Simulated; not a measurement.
Relaxed structure of CCl4 on the (101) surface of Sn, one molecule per 39.1 Å² (the molecule's atoms stand last):

```yaml
crystal:
  lattice:
    - [6.51328, 0.00000, 0.00000]
    - [-3.25664, 6.01076, 0.00000]
    - [0.00000, 0.00000, 25.92936]
  atoms:
    - { symbol: Sn, position: [0.14677, 0.29355, 0.30853] }
    - { symbol: Sn, position: [0.14677, 0.79355, 0.30853] }
    - { symbol: Sn, position: [0.64677, 0.29355, 0.30853] }
    - { symbol: Sn, position: [0.64677, 0.79355, 0.30853] }
    - { symbol: Sn, position: [0.30576, 0.61378, 0.40556] }
    - { symbol: Sn, position: [0.30812, 0.11673, 0.40556] }
    - { symbol: Sn, position: [0.80751, 0.61485, 0.40598] }
    - { symbol: Sn, position: [0.80826, 0.11381, 0.40560] }
    - { symbol: Sn, position: [0.46718, 0.93657, 0.50122] }
    - { symbol: Sn, position: [0.46902, 0.43285, 0.50353] }
    - { symbol: Sn, position: [0.96393, 0.93553, 0.50325] }
    - { symbol: Sn, position: [0.97225, 0.44012, 0.50348] }
    - { symbol: Cl, position: [0.49096, 0.93970, 0.72590] }
    - { symbol: C, position: [0.47947, 0.93809, 0.65749] }
    - { symbol: Cl, position: [0.71325, 0.19110, 0.63268] }
    - { symbol: Cl, position: [0.50733, 0.70662, 0.63290] }
    - { symbol: Cl, position: [0.20693, 0.91478, 0.63661] }
```

Computed with DFT PBE+D3(BJ), scalar-relativistic, plane waves, PAW. Settings: cutoff 420 eV, Γ-centred mesh 3×3×1 on the computed 17-atom cell, Gaussian smearing of 0.10 eV; no spin polarisation. The cell repeats along c with a dipole correction in the vacuum.

The slab and the molecular layer are also computed alone at these places.

(1) How does the adsorption energy per molecule split into interaction and deformation?

(2) How much charge moves across the plane at z = 14.73 Å, midway between slab and molecule?

(3) How does the density difference (whole less rigid parts, positive where electrons gather), summed over the plane, run along c?

## Answers

(1) E_ads = -0.511 eV: interaction of the rigid parts -0.405 eV, deformation of the slab +0.008 eV, deformation of the molecule with its lateral interactions -0.114 eV.

(2) About 0.03 electrons a cell move up to the molecule; half the integral of |Δρ| is 0.10 e.

(3) (z (Å), Δρ (e/Å)): (6.05, -0.002), (6.34, -0.001), (6.48, -0.001), (6.77, 0.001), (6.91, 0.002), (7.20, 0.004), (7.35, 0.003), (7.63, 0.001), (7.78, 0.000), (8.07, -0.002), (8.21, -0.002), (8.50, -0.002), (8.64, -0.001), (8.93, 0.004), (9.22, 0.007), (9.36, 0.006), (9.65, 0.000), (9.80, -0.004), (10.08, -0.007), (10.23, -0.007), (10.52, -0.005), (10.66, -0.003), (10.95, 0.003), (11.09, 0.007), (11.38, 0.008), (11.52, 0.005), (11.81, -0.003), (11.96, -0.006), (12.24, -0.006), (12.53, 0.003), (12.68, 0.007), (12.96, 0.012), (13.11, 0.011), (13.40, -0.002), (13.54, -0.013), (13.83, -0.036), (13.97, -0.041), (14.26, -0.033), (14.41, -0.022), (14.69, 0.004), (14.84, 0.014), (15.13, 0.026), (15.41, 0.024), (15.56, 0.019), (15.85, 0.007), (15.99, 0.005), (16.28, 0.015), (16.42, 0.015), (16.71, -0.002), (16.85, -0.008), (17.14, -0.011), (17.29, -0.009), (17.57, -0.005), (17.72, -0.004), (18.01, 0.000), (18.15, 0.003), (18.44, 0.005), (18.73, 0.001), (18.87, -0.002), (19.16, -0.001), (19.30, 0.001), (19.59, 0.003), (19.74, 0.003), (20.02, 0.002), (20.17, 0.002), (20.46, 0.001), (20.60, 0.001), (20.89, 0.001), (21.03, 0.000), (21.32, 0.000)

The reference crystal is a form of Sn, which isn't its usual structure.

Wall time of the runs, where recorded: PBE+D3(BJ) cell relaxation, 2.8 s; PBE+D3(BJ) single point (3 runs, 5 to 17 atoms), 2.6 to 18 s each; PBE+D3(BJ) relaxation (4 runs, 5 to 17 atoms), 9.5 s to 5.3 min each. They ran on 4 threads of various AMD EPYC, Arm Neoverse and Intel Xeon processors. Launch command of the longest: `dft run input.yaml --threads 4 --pin off --max-ram 10240MiB --backend cpu --events-out ev --progress --plain --runs-dir out`. The times give a sense of scale, and aren't a controlled comparison. The hosts were shared with other jobs. The program was a development build.
